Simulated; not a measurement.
## Ba₆LiNb₂IrCl₂O₁₂: do the settings matter for the field gradients?

This input was run with an electronic-structure code:

```yaml
crystal:
  lattice:
    - [5.4403542424, -2.9229694233, 0.0]
    - [5.4403542424, 2.9229694233, 0.0]
    - [-0.7907676624, 0.0, 15.2332555947]
  atoms:
    - { symbol: Ba, position: [0.327144, 0.327144, 0.631247] }
    - { symbol: Ba, position: [0.330042, 0.330042, 0.212614] }
    - { symbol: Ba, position: [0.681268, 0.681268, 0.362528] }
    - { symbol: Ba, position: [0.640961, 0.640961, 0.080615] }
    - { symbol: Ba, position: [0.298665, 0.298665, 0.960664] }
    - { symbol: Ba, position: [0.705653, 0.705653, 0.783754] }
    - { symbol: Li, position: [0.465812, 0.465812, 0.829332] }
    - { symbol: Nb, position: [0.9980345, 0.9980345, 0.185362] }
    - { symbol: Nb, position: [0.0134905, 0.0134905, 0.815351] }
    - { symbol: Ir, position: [0.9976845, 0.9976845, 0.997393] }
    - { symbol: Cl, position: [0.673967, 0.673967, 0.575348] }
    - { symbol: Cl, position: [0.3309605, 0.3309605, 0.420559] }
    - { symbol: O, position: [0.159414, 0.690948, 0.083941] }
    - { symbol: O, position: [0.330963, 0.833463, 0.242637] }
    - { symbol: O, position: [0.170755, 0.678996, 0.751774] }
    - { symbol: O, position: [0.833463, 0.330963, 0.242637] }
    - { symbol: O, position: [0.84478, 0.84478, 0.24242] }
    - { symbol: O, position: [0.822887, 0.315434, 0.910244] }
    - { symbol: O, position: [0.167008, 0.167008, 0.76005] }
    - { symbol: O, position: [0.315434, 0.822887, 0.910244] }
    - { symbol: O, position: [0.849426, 0.849426, 0.910786] }
    - { symbol: O, position: [0.690948, 0.159414, 0.083941] }
    - { symbol: O, position: [0.678996, 0.170755, 0.751774] }
    - { symbol: O, position: [0.1506065, 0.1506065, 0.089598] }
kpoints:
  mp_grid: { grid: [5, 5, 2] }
scf:
  occupations: { method: gaussian, width: 0.01 }
  mixing: { algorithm: anderson, beta: 0.9, ndim: 2 }
hamiltonian:
  xc: pbesol
  pseudopotentials: { kind: paw }
output:
  forces: true
  stress: true
  populations: true
  efg:
    quadrupole_moments_barn:
      Ba: 0.236
      Li: -0.0401
      Nb: -0.32
      Ir: 0.751
      Cl: -0.08112
      O: -0.02558
    contact_densities: true
```

```sh
dft run input.yaml --threads 2 --pin off --max-ram 5120MiB --backend cpu --events-out ev --progress --plain --runs-dir out
```

It converged. Of its output the block on the nuclei alone is shown, without the SCF iterations, energies, forces and stress (one atom of each set, the first 14 sets):

```
--- PAW observables at the nuclei: V_zz in 10²¹ V/m², potentials from the cell's mean, atoms counted from 1 ---
  atom   1  Ba V_zz =   -15.518461   η = 0.3186   by run symmetry: allowed   C_q = -88.5554 MHz
            electrostatic potential = -9622.148331 V   contact ρ = 2062633.963992 e/Å³
  atom   2  Ba V_zz =    -1.323724   η = 0.7968   by run symmetry: allowed   C_q = -7.5538 MHz
            electrostatic potential = -9622.691829 V   contact ρ = 2062632.456454 e/Å³
  atom   3  Ba V_zz =   -14.960033   η = 0.2179   by run symmetry: allowed   C_q = -85.3688 MHz
            electrostatic potential = -9622.335494 V   contact ρ = 2062634.971651 e/Å³
  atom   4  Ba V_zz =    -4.934141   η = 0.4300   by run symmetry: allowed   C_q = -28.1565 MHz
            electrostatic potential = -9622.735066 V   contact ρ = 2062630.588867 e/Å³
  atom   5  Ba V_zz =   +11.162979   η = 0.4302   by run symmetry: allowed   C_q = +63.7010 MHz
            electrostatic potential = -9622.649281 V   contact ρ = 2062634.970057 e/Å³
  atom   6  Ba V_zz =    +6.988355   η = 0.9140   by run symmetry: allowed   C_q = +39.8787 MHz
            electrostatic potential = -9622.768432 V   contact ρ = 2062635.011431 e/Å³
  atom   7  Li V_zz =    +0.654313   η = 0.0698   by run symmetry: allowed   C_q = -0.6344 MHz
            electrostatic potential = -170.472604 V   contact ρ = 93.026966 e/Å³
  atom   8  Nb V_zz =    +6.014426   η = 0.0936   by run symmetry: allowed   C_q = -46.5370 MHz
            electrostatic potential = -6133.130180 V   contact ρ = 540054.996811 e/Å³
  atom   9  Nb V_zz =    +6.177829   η = 0.1734   by run symmetry: allowed   C_q = -47.8014 MHz
            electrostatic potential = -6132.949391 V   contact ρ = 540054.631283 e/Å³
  atom  10  Ir V_zz =   +13.022735   η = 0.8535   by run symmetry: allowed   C_q = +236.4811 MHz
            electrostatic potential = -15776.943438 V   contact ρ = 11151935.166301 e/Å³
  atom  11  Cl V_zz =    -0.812875   η = 0.2134   by run symmetry: allowed   C_q = +1.5944 MHz
            electrostatic potential = -1777.643681 V   contact ρ = 24016.592104 e/Å³
  atom  12  Cl V_zz =    -0.912370   η = 0.6885   by run symmetry: allowed   C_q = +1.7896 MHz
            electrostatic potential = -1777.648414 V   contact ρ = 24016.546008 e/Å³
  atom  13  O  V_zz =    +8.529735   η = 0.3385   by run symmetry: allowed   C_q = -5.2758 MHz
            electrostatic potential = -623.405793 V   contact ρ = 2144.199349 e/Å³
  atom  14  O  V_zz =    -2.258591   η = 0.6676   by run symmetry: allowed   C_q = +1.3970 MHz
            electrostatic potential = -623.659508 V   contact ρ = 2144.811211 e/Å³
```

(1) Can these gradients be trusted, and how do they compare with a run on standard settings?

Answers

(1) As results of these settings, within the limits told below. Against the standard input the change is `hamiltonian.xc`: pbe → pbesol; `scf.mixing.algorithm`: not typed → anderson; `scf.mixing.beta`: not typed → 0.9; `scf.mixing.ndim`: not typed → 2; `scf.occupations.method`: fermi_dirac → gaussian; `scf.occupations.width`: 0.02 → 0.01. A site carries the number of its first atom; V_zz in 10²¹ V/m².

```json
{"site": "Ba1", "atom": "1", "V_zz standard": "-15.93", "η standard": "0.32", "V_zz here": "-15.52", "η here": "0.32"}
{"site": "Ba3", "atom": "3", "V_zz standard": "-15.34", "η standard": "0.23", "V_zz here": "-14.96", "η here": "0.22"}
{"site": "Ba4", "atom": "4", "V_zz standard": "-5.12", "η standard": "0.42", "V_zz here": "-4.93", "η here": "0.43"}
{"site": "Ba6", "atom": "6", "V_zz standard": "6.83", "η standard": "0.93", "V_zz here": "6.99", "η here": "0.91"}
{"site": "Li", "atom": "7", "V_zz standard": "0.67", "η standard": "0.07", "V_zz here": "0.65", "η here": "0.07"}
{"site": "Nb8", "atom": "8", "V_zz standard": "5.92", "η standard": "0.09", "V_zz here": "6.01", "η here": "0.09"}
{"site": "Nb9", "atom": "9", "V_zz standard": "6.19", "η standard": "0.18", "V_zz here": "6.18", "η here": "0.17"}
{"site": "Ir", "atom": "10", "V_zz standard": "12.72", "η standard": "0.88", "V_zz here": "13.02", "η here": "0.85"}
{"site": "Cl11", "atom": "11", "V_zz standard": "-0.71", "η standard": "0.03", "V_zz here": "-0.81", "η here": "0.21"}
{"site": "Cl12", "atom": "12", "V_zz standard": "-0.76", "η standard": "0.54", "V_zz here": "-0.91", "η here": "0.69"}
{"site": "O17", "atom": "17", "V_zz standard": "1.50", "η standard": "0.85", "V_zz here": "1.62", "η here": "0.78"}
{"site": "O21", "atom": "21", "V_zz standard": "7.56", "η standard": "0.44", "V_zz here": "7.46", "η here": "0.44"}
```

The largest change of V_zz is on Ba1, from -15.93 to -15.52. In per cent, |V_zz| changes by -4 to +2 on Ba, -2 on Li, 0 to +2 on Nb, +2 on Ir, +14 to +19 on Cl, -1 to +7 on O (all sites that start above 0.5). Where |V_zz| stays above 0.1, η moves most on Cl11, from 0.03 to 0.21. The table leaves out 8 of the 20 sites, with |V_zz| up to 11.31; their tensors move by 0.17 at most along any direction. The statements above cover all sites. Its pressure is -6 GPa, against -2 GPa in the reference run. SCF iterations: 11 and 32.

On the reference run: The largest force is 0.6 eV/Å, so the atoms aren't at the calculated equilibrium and relaxing them would move these values. Spin–orbit coupling is left out, which by the program's warning shifts gradients at and beside heavy atoms such as Ir by some per cent, and by up to a factor of two. With these PAW files V_zz is typically within 2 to 3 % of all-electron values, but misses above 10 % occur on Li.

Of two timed runs behind this (inputs of 24 atoms), the shorter took 4.2 min of wall time and the longer 7.9 min, on 2 threads of Arm Neoverse N1. The hosts were shared, so the times are rough. The program was a development build.
